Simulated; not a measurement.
One stationary structure of La. Level of theory: PBE (plane waves to 420 eV, PAW, scalar-relativistic).

```
CELL_PARAMETERS angstrom
      3.77035     0.00000     0.00000
     -1.88518     3.26522     0.00000
      0.00000     0.00000    12.08105
ATOMIC_POSITIONS crystal
  La 0.00000 0.00000 0.00000
  La 0.00000 0.00000 0.50000
  La 0.33333 0.66667 0.25000
  La 0.66667 0.33333 0.75000
```

Q: Determine the symmetry and give the standard cell with its independent sites.

A: Space group P6₃/mmc (No. 194); a = b = 3.7704 Å, c = 12.0810 Å, α = β = 90.00°, γ = 120.00°

```csv
atom,site,symmetry,x,y,z
La,2a,-3m.,0.0000,0.0000,0.0000
La,2c,-6m2,0.3333,0.6667,0.2500
```

This is the AFLOW prototype A_hP4_194_ac (A3', as in La).

Q: Give the shortest La–La distance.

A: 3.723 Å.

The volume per atom comes out as 37.18 Å³. The band gap comes out as zero (metallic) and the density of states at the Fermi level is about 1.7 states/eV/atom (0.05 eV Fermi–Dirac broadening, 14×14×4 k-mesh).

The run was done without spin polarisation.

The run could not lose the symmetry of its start; a randomly shaken copy of 4 atoms returns to this structure.

All atoms sit on sites fixed by symmetry, so only the cell could relax.
